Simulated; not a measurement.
## Sb, first-principles data

Sb (diamond, space group No. 227), a = 6.8742 Å, b = 6.8742 Å, c = 6.8742 Å, α = 90.00°, β = 90.00°, γ = 90.00°; the cell used has 2 atoms.

Space group Fd-3m (No. 227), diamond; conventional cell a = 6.874 Å, b = 6.874 Å, c = 6.874 Å, α = 90.00°, β = 90.00°, γ = 90.00°.

Method: the unnamed program at the PBEsol level (PAW). Geometry: relaxed at this level of theory. Other levels are named where they apply.

**Cell and energy**

| Item | Value |
|---|---|
| Volume per atom | 40.60 Å³ |
| Density | 4.98 g/cm³ |

**Electronic structure**

| Item | Result |
|---|---|
| Electronic character | metallic (no gap) |
| Density of states at the Fermi level | 0.58 states/eV per atom (mean over ±0.08 eV) |
| Gap with spin–orbit coupling | none (metallic) |

**Mechanics**

| Item | Value |
|---|---|
| Bulk modulus (Birch–Murnaghan fit) | 348 kbar |
| Pressure derivative B′ | 4.1 |
| Elastic constants (relaxed ions, GPa) | C11 = 27.8, C12 = 38.1, C44 = -20.5 |
| Mechanical stability | unstable (C has a negative eigenvalue) |

**Phonons**

| Item | Result |
|---|---|
| Highest zone-centre frequency | 129 cm^-1 |
| Zone-centre stability | no imaginary mode at Γ |

The start of the workflow was typed in or built on a structure type; neither database checked (COD, Materials Project) lists it. It is not the phase usual at ambient conditions (space group No. 166). Symmetry was held in the PBEsol relaxation. As this level gives no gap, shear constants depend on the k-mesh and smearing (Fermi–Dirac, 0.1 eV here). As this level gives no gap, phonon frequencies hold no LO–TO term and depend on the k-mesh and smearing (Fermi–Dirac, 0.1 eV here). Scalar-relativistic: spin–orbit coupling is off unless named, which matters more the heavier the elements.

Potentials: the earlier of the program's two PAW sets. The files were generated under PBE; for other functionals the program regenerates the frozen cores, and for LDA and PBEsol the local potential too.
